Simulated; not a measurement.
Simulated powder pattern, Fe Kα, λ = 1.93735 Å (kinematic, ideal powder, no thermal factors, no anomalous dispersion; the 30 strongest lines at most, above 1 %, up to 2θ = 90°):

| 2θ (°) | d (Å) | I/Imax (%) |
|---|---|---|
| 18.62 | 5.989 | 68 |
| 37.75 | 2.995 | 36 |
| 40.61 | 2.791 | 53 |
| 42.12 | 2.695 | 100 |
| 47.78 | 2.392 | 54 |
| 51.71 | 2.221 | 15 |
| 58.05 | 1.996 | 6.9 |
| 61.31 | 1.900 | 13 |
| 66.86 | 1.758 | 28 |
| 72.85 | 1.631 | 24 |
| 75.96 | 1.574 | 14 |
| 79.42 | 1.516 | 19 |
| 80.62 | 1.497 | 5.2 |
| 85.09 | 1.433 | 25 |
| 86.47 | 1.414 | 6.9 |
| 86.90 | 1.408 | 7.2 |
| 87.90 | 1.396 | 14 |

The pattern belongs to a structure relaxed with PBE in a plane-wave PAW code.

Problem. Which of these materials gives this?
A. Al2Pt, fluorite or antifluorite type
B. SiS2, R-3m (Si on 3a, S on 6c)
C. AlN, P4_2/mnm (Al on 4g, N on 4f)
D. ScPtN2, R-3m (Sc on 3b, Pt on 3a, N on 6c)

Solution. D, ScPtN2, R-3m (Sc on 3b, Pt on 3a, N on 6c)

Problem. Give the lattice parameters.

Solution. a = 3.263 Å, c = 17.968 Å.

The start of the workflow was typed in or built on a structure type; neither database checked (COD, Materials Project) lists it. Its standing as an ambient phase is unchecked. The PBE relaxation kept the symmetry of its start; its stability against distortions is not shown here. No spin polarisation was allowed. Scalar-relativistic: spin–orbit coupling is off unless named, which matters more the heavier the elements.

Potentials: the later of the program's two PAW sets.
